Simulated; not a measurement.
## Computed properties of SnSe

SnSe:
```
SnSe
1.0
    2.14701    -6.00800     0.00000
    2.14701     6.00800     0.00000
    0.00000     0.00000     4.29872
Sn Se
2 2
Cartesian
  2.14701   4.45923   3.22404
  2.14701  -4.45923   1.07468
  2.14701   1.72253   3.22404
  2.14701  -1.72253   1.07468
```

Space group Cmcm (No. 63); conventional cell a = 4.294 Å, b = 12.016 Å, c = 4.299 Å, α = β = γ = 90.00°.

Method: PBE (plane waves, PAW). Structure relaxed to zero pressure with the same functional. Other levels are named where they apply.

**Cell and energy**

| Item | Value |
|---|---|
| Volume per atom | 27.73 Å³ |
| Density | 5.92 g/cm³ |
| Formation energy from the elements (no fitted shifts) | -0.43 eV/atom |

**Electronic structure**

| Item | Result |
|---|---|
| Band gap | 0.31 eV (indirect) |
| Valence-band maximum | on the T–Y line, 30 % of the way from T (k = -0.500, -0.500, 0.348 in fractions of the reciprocal vectors) |
| Conduction-band minimum | on the Y–C0 line, 13 % of the way from Y (k = 0.471, 0.471, 0.000 in fractions of the reciprocal vectors) (2 equivalent valleys) |
| Smallest direct gap on the standard path | 0.39 eV |
| Electron effective mass | 0.080, 1.0, 3.6 mₑ (principal values) |
| Hole effective mass | 0.044, 0.11, 0.45 mₑ (principal values) |

**Mechanics**

| Quantity | Result |
|---|---|
| Bulk modulus (Birch–Murnaghan fit) | 22.0 GPa |
| Pressure derivative B′ | 12.6 |

This is a known high-temperature phase of the composition, computed here at zero pressure and temperature. The PBE relaxation kept the symmetry of its start; its stability against distortions is not shown here. A crystal of weakly bound layers computed without a dispersion correction: the cell and the soft elastic constants depend strongly on that. The references are the lowest solids computed at this level, not always the standard phases. Spin–orbit coupling is left out wherever it is not named.

Potentials: the later of the program's two PAW sets.
